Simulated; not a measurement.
# AuCu3-type RaSi₃

Level of theory: DFT, PBEsol, scalar-relativistic, no spin polarisation; plane waves to 600 eV with PAW datasets, 8×8×8 k-mesh, Gaussian smearing of 0.05 eV; PAW files: the program's generated set soft_2.

```
Ra Si
1.0
     4.54610    0.00000    0.00000
     0.00000    4.54610    0.00000
     0.00000    0.00000    4.54610
Ra Si
1 3
Direct
  0.00000 0.00000 0.00000
  0.00000 0.50000 0.50000
  0.50000 0.50000 0.00000
  0.50000 0.00000 0.50000
```

The start was a prototype's sites filled with these elements, not a measured cell.

Cell and atoms are those of this level's equilibrium.

The cell has space group Pm-3m (read at 0.01 Å). In it the stress is 0.00, 0.00, 0.00, 0.00, 0.00, 0.00 GPa and the largest force component 0.000 eV/Å. Each change below starts from this cell, without further relaxation. Stress is in GPa, positive in compression, in the order xx, yy, zz, yz, xz, xy; energies are counted from the cell above and are free energies with the smearing's entropy, which match forces and stress in a metal.

What happens when atom 3 (Si) is moved by 0.02 Å along x?

The energy changes by 0.5 meV per cell, and the force on it along the shift is -0.051 eV/Å (−F/u = 2.57 eV/Å²). Stress: 0.00, 0.01, 0.00, 0.00, 0.00, 0.00.
```tsv
atom	Fx (eV/Å)	Fy	Fz
Ra1	0.090	0.000	0.000
Si2	-0.045	0.000	0.000
Si3	-0.051	0.000	0.000
Si4	0.007	0.000	0.000
```

What stress follows from an engineering strain of 3 % in xx, atoms carried along?

-2.83, -0.80, -0.80, 0.00, 0.00, 0.00 GPa; the energy changes by 25.7 meV per cell.
The change of the stress over the strain gives a clamped-atom stiffness of about 94 GPa for this component, a secant value that lies under the elastic constant in tension and over it in compression, by several per cent for each per cent of strain.
In a harmonic crystal the energy would rise by V(½Cε² − σ₀ε), with σ₀ the stress of the unstrained cell, = 24.9 meV, close to the run's value; the rest has the sign of the anharmonic part, which a secant stiffness overstates.

Spin–orbit coupling, which matters for such heavy elements, is left out.

Cost: 3 timed runs behind this (PBEsol single point; inputs of 4 atoms) needed 4.8 to 16 s of wall time each, on 4 threads of Arm Neoverse V1. Launch command: `dft run input.yaml --threads 4 --pin off --max-ram 4096MiB --backend cpu --events-out ev --progress --plain --runs-dir out`. The hosts were shared, so the times are rough. The program was a development build.
